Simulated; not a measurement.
BeSe in space group Pm-3n (No. 223; Be on 6c, Se on 6d) under volume change, PBE in a plane-wave PAW code, scaled uniformly.

```
V (Å³/atom)  E − E(relaxed) (meV/atom)  P (GPa)  gap on the k-mesh (eV)
-----------  -------------------------  -------  ----------------------
19.701                            37.1     6.58                    2.53
20.351                            15.7     4.06                    2.59
21.000                             3.7     1.88                    2.64
21.650                             0.0     0.00                    2.69
22.299                             3.4    -1.62                    2.73
22.949                            12.9    -3.03                    2.76
23.598                            27.6    -4.24                    2.79
```

**Question.** What does a third-order Birch–Murnaghan fit give for V₀, B₀ and B′?

**Answer.** V₀ = 21.65 Å³/atom, B₀ = 58.1 GPa, B′ = 3.8.

**Question.** How does the gap respond to pressure near equilibrium?

**Answer.** dE_g/d ln V ≈ 1.4 eV, so dE_g/dP = −(dE_g/d ln V)/B₀ ≈ -24 meV/GPa (for the gap sampled on this mesh).

The start of the workflow was typed in or built on a structure type; neither database checked (COD, Materials Project) lists it. COD files the formula under space group No. 216. Whether it is the stable phase at ambient conditions was not checked. The PBE relaxation kept the symmetry of its start; its stability against distortions is not shown here. The volume moved by 20 % from the start of the relaxation. Spin–orbit coupling is left out wherever it is not named.

Potentials: the earlier of the program's two PAW sets.
